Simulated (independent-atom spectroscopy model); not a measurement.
X-ray reflectivity of ZnSe / CoSi₂ / GaAs

Simulated: specular X-ray reflectivity by Parratt recursion with Névot-Croce roughness and Henke factors; no beam divergence or background; θ is the grazing angle of incidence, not 2θ. Photon energy 6930.3 eV; layers from the top.

```
layer  density (g/cm³)  thickness (nm)  roughness of its top (nm)
 ZnSe             5.09            48.1                       0.32
CoSi₂             4.89            1.68                       0.56
 GaAs             5.32       substrate                       0.27
```

| θ (°) | log₁₀ R |
| --- | --- |
| 0.07 | -0.01 |
| 0.09 | -0.01 |
| 0.11 | -0.01 |
| 0.13 | -0.01 |
| 0.15 | -0.02 |
| 0.17 | -0.02 |
| 0.19 | -0.02 |
| 0.21 | -0.03 |
| 0.23 | -0.03 |
| 0.25 | -0.03 |
| 0.27 | -0.04 |
| 0.29 | -0.05 |
| 0.31 | -0.06 |
| 0.33 | -0.09 |
| 0.35 | -0.19 |
| 0.37 | -0.50 |
| 0.39 | -0.83 |
| 0.41 | -0.94 |
| 0.43 | -1.15 |
| 0.45 | -1.29 |
| 0.47 | -1.35 |
| 0.49 | -1.48 |
| 0.51 | -1.63 |
| 0.53 | -1.69 |
| 0.55 | -1.73 |
| 0.57 | -1.85 |
| 0.59 | -1.97 |
| 0.61 | -2.01 |
| 0.63 | -2.04 |
| 0.65 | -2.12 |
| 0.67 | -2.24 |
| 0.69 | -2.30 |
| 0.71 | -2.31 |
| 0.73 | -2.35 |
| 0.75 | -2.44 |
| 0.77 | -2.53 |
| 0.79 | -2.56 |
| 0.81 | -2.56 |
| 0.83 | -2.62 |
| 0.85 | -2.71 |
| 0.87 | -2.78 |
| 0.89 | -2.79 |
| 0.91 | -2.79 |
| 0.93 | -2.85 |
| 0.95 | -2.94 |
| 0.97 | -2.99 |
| 0.99 | -2.99 |
| 1.01 | -3.00 |
| 1.03 | -3.06 |
| 1.05 | -3.14 |
| 1.07 | -3.18 |
| 1.09 | -3.18 |
| 1.11 | -3.19 |
| 1.13 | -3.24 |
| 1.15 | -3.32 |
| 1.17 | -3.36 |
| 1.19 | -3.36 |
| 1.21 | -3.37 |
| 1.23 | -3.41 |
| 1.25 | -3.48 |

The reflectivity stays below one half from 0.37° on. Away from its ends the grid shows no minima deeper than 0.02 in log₁₀ R, and log₁₀ R is -3.5 at 1.25°.
